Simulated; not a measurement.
# AlGaN₂ (P3m1) at 2 levels of theory

One geometry, relaxed with PBE; plane waves with PAW potentials, scalar-relativistic. No spin polarisation. Gaps are the least over mesh and band path; pressure is positive in compression.

```xyz
4
Lattice="3.1721 0.0000 0.0000 -1.5861 2.7471 0.0000 0.0000 0.0000 5.1427" Properties=species:S:1:pos:R:3 pbc="T T T"
Al    0.0000    1.8314    2.2637
Ga    1.5861    0.9157    4.8247
N     1.5861    0.9157    2.8417
N     0.0000    1.8314    0.3553
```

| level | cutoff (eV) | k mesh | gap (eV) | pressure (GPa) |
| --- | --- | --- | --- | --- |
| PBE | 420 | 12×12×6 | 2.69 | 0.0 |

**Question.** What comes out on the same cell with PBEsol?

**Answer.**
```csv
level,cutoff (eV),k mesh,gap (eV),pressure (GPa)
PBEsol,420,12×12×6,2.63,-4.7
```

The cell was found from a structure generator's guess, not taken from experiment.

Wall times with 4 atoms in the input, where recorded: PBE cell relaxation, 11 s; PBE single point, 47 s; PBEsol single point, 47 s. They ran on one thread of Intel Xeon 6975P-C (Granite Rapids). This isn't a like-for-like benchmark. The hosts were shared, and the program was a development build.
